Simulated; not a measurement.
Relaxed candidate structures of Cd2SnO4:

A. Pnma (No. 62), oP28; a = 11.2446 Å, b = 6.6407 Å, c = 5.4905 Å, α = 90.00°, β = 90.00°, γ = 90.00°; Cd 4a (0.000, 0.000, 0.000); Cd 4c (0.221, 0.750, 0.490); Sn 4c (0.102, 0.250, 0.445); O 4c (0.096, 0.250, 0.799); O 4c (0.443, 0.250, 0.221); O 8d (0.168, 0.020, 0.260)

B. Pbam (No. 55), oP14; a = 5.571 Å, b = 9.929 Å, c = 3.199 Å, α = β = γ = 90.00°; Cd 4h (0.060, 0.324, 0.500); Sn 2a (0.000, 0.000, 0.000); O 4g (0.365, 0.307, 0.000); O 4h (0.237, 0.039, 0.500)

Question: Rank these by energy per atom (lowest first), as PBEsol (plane waves to 420 eV, PAW, scalar-relativistic) gives it.

Answer: B (reference, the lowest among the structures calculated here), A (+147 meV/atom)

Question: Give each candidate's band gap.

Answer: No candidate is metallic. A: 0.41 eV (no spin-orbit coupling); B: 0.48 eV (no spin-orbit coupling).

Each run could gain symmetry but not lose that of its start, so entries can be saddle points. From databases, or of a type measured for this composition: Pbam, oP14; the others are generated cells (placed on structure types, drawn at random, substituted or restacked) that were not matched to a known phase here. Static energies at zero pressure. No spin polarisation in the result.
